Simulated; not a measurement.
## Notes on LiY2HC3

```yaml
crystal:
  lattice:
    - [6.85253, 0.00000, 0.00000]
    - [0.00000, 6.85253, 0.00000]
    - [0.00000, 0.00000, 3.76771]
  atoms:
    - { symbol: Y, position: [0.18142, 0.68142, 0.50000] }
    - { symbol: Y, position: [0.31858, 0.18142, 0.50000] }
    - { symbol: Y, position: [0.81858, 0.31858, 0.50000] }
    - { symbol: Y, position: [0.68142, 0.81858, 0.50000] }
    - { symbol: C, position: [0.63735, 0.13735, 0.00000] }
    - { symbol: C, position: [0.86265, 0.63735, 0.00000] }
    - { symbol: C, position: [0.36265, 0.86265, 0.00000] }
    - { symbol: C, position: [0.13735, 0.36265, 0.00000] }
    - { symbol: C, position: [0.00000, 0.50000, 0.00000] }
    - { symbol: C, position: [0.50000, 0.00000, 0.00000] }
    - { symbol: Li, position: [0.00000, 0.00000, 0.00000] }
    - { symbol: Li, position: [0.50000, 0.50000, 0.00000] }
    - { symbol: H, position: [0.00000, 0.00000, 0.50000] }
    - { symbol: H, position: [0.50000, 0.50000, 0.50000] }
```

The numbers come from plane-wave PAW DFT: r2SCAN, no spin polarisation, 500 eV, 4×4×7 Γ-centred k points, cold occupations (width 0.0376 eV). Nothing was relaxed.

(1) What does the stress say?

(2) Which atom feels the largest force, and which way?

(3) Is there a gap?

Origin: a known structure type with other elements, at an estimated volume, so it need not be a known compound.

Results:

(1) The pressure is -3.9 GPa (compression positive), so with the atoms held at these fractions the cell would first shrink; the forces are large, so a full relaxation may end otherwise. The principal stresses -8.3, -1.6, -1.6 GPa differ, so its shape would change too.

(2) The largest is on Y1 (and as large on other atoms): 0.95 eV/Å, components (-0.67, -0.67, 0.00). It makes 105° with the line to a nearest neighbour, H13 at 2.51 Å.

(3) It is a metal, with about 5.9 states/eV a cell as the mean within 0.25 eV of the Fermi level, mostly Y d (66 %) and C p (22 %).

The run behind this (14 atoms in its input) needed 3.4 min of wall time on one thread (processor not recorded). The program was a development build.
